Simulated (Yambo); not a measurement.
Yambo run on Rb2O (space group Pnnm, No. 58, within 0.06 Å of Fm-3m). The wavefunctions are norm-conserving PBEsol (Quantum ESPRESSO, 84 Ry, scalar-relativistic) ones on a 2×2×2 mesh (24 occupied bands); a = 4.796 Å, b = 6.757 Å, c = 4.771 Å, α = 90.00°, β = 90.00°, γ = 90.00°.

Yambo input:

```
rim_cut
gw0
dyson
el_el_corr
HF_and_locXC
ppa
em1d
RandQpts= 1000000
RandGvec= 1 Ry
EXXRLvcs= 84 Ry
VXCRLvcs= 336 Ry
Chimod= "HARTREE"
% BndsRnXp
 1 | 53 |
%
NGsBlkXp= 3 Ry
% LongDrXp
 1.0 | 1.0 | 1.0 |
%
PPAPntXp= 27.2114 eV
% GbndRnge
 1 | 53 |
%
GTermKind= "BG"
DysSolver= "n"
ExtendOut
% QPkrange
 1 | 1 | 24 | 25 |
 6 | 6 | 24 | 24 |
%
```

k points by index: 1 = Γ, 6 = (-0.5, 0, -0.5).

Resulting energies as the program prints them:

```
#    K-point    Band    Eo [eV]    E [eV]    E-Eo [eV]    Vxc [eV]    Vnlxc [eV]    Sc|Eo [eV]    Sc|E [eV]    dSc/dw|Eo [eV]    Re(Z)    Im(Z)
#
    1    24    -0.004463    -0.491987    -0.487524    -17.64084    -22.73115    4.447324    4.602781    -8.672863    0.758305    -0.001979
    1    25    1.381600    2.170992    0.789392    -7.234602    -3.507568    -2.807614    -2.937642    -4.481511    0.858594    -0.001229
    6    24    0.000000    -0.483128    -0.483128    -17.65576    -22.75440    4.461177    4.615508    -8.688278    0.757979    -0.002007
```
(The two width columns are left out.) Convergence of these settings isn't established.

Geometry of the Materials Project entry, not relaxed at this level.

The structure is a Materials Project entry; no match was found in the copy of COD used, and its stability was not checked.
